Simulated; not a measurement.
## Is this Ga4O stable against decomposition?

The calculation used DFT PBE, scalar-relativistic, plane waves, PAW. All cells share a 420 eV cutoff and Γ-centred k meshes spaced at most about 0.3 Å⁻¹ (about 0.25 or finer for metals, 2π included). No spin polarisation.

Energies over the elements count from the elements' standard structures at the same level (O₂ as a molecule), with no fitted energy shifts.

Temperature and zero-point effects are left out. O stands nearly free of neighbours here, and without spin polarisation the energy of such atoms comes out too high.

The competitors are the elements and 3 reference phases of this chemical system (from databases or known types: Ga2O, Ga2O3, GaO), relaxed at the same level; other known phases may be missing.

The candidate was reached from: random cell.

```xyz
5
Lattice="4.4331 0.0000 0.0000 -2.2166 3.8392 0.0000 0.0000 0.0000 5.4991" Properties=species:S:1:pos:R:3 pbc="T T T"
Ga    0.0000    2.5595    4.1066
Ga    0.0000    2.5595    1.3926
Ga    2.2166    1.2797    1.3926
Ga    2.2166    1.2797    4.1066
O     0.0000    0.0000    0.0000
```

The lowest competing mixture at this composition:

```csv
phase,space group,source,share of atoms,ΔE_f (eV/atom)
Ga,-,element,0.6667,-0.0013
Ga2O3,C2/m (No. 12),Materials Project,0.3333,-1.823
```

The lowest database cell of Ga (-0.0013) lies slightly below the reference, hence the non-zero entry.

Question: What are the hull's energy here, the candidate's formation energy and its margin?

Answer: The hull lies at -0.608 eV/atom, the weighted sum of the last column. The candidate has 0.184 eV/atom, which is 0.79 eV/atom above it. The candidate matches no cell in the subsets of the Crystallography Open Database and the Materials Project at hand. A phase this far over the hull is unlikely to be made.
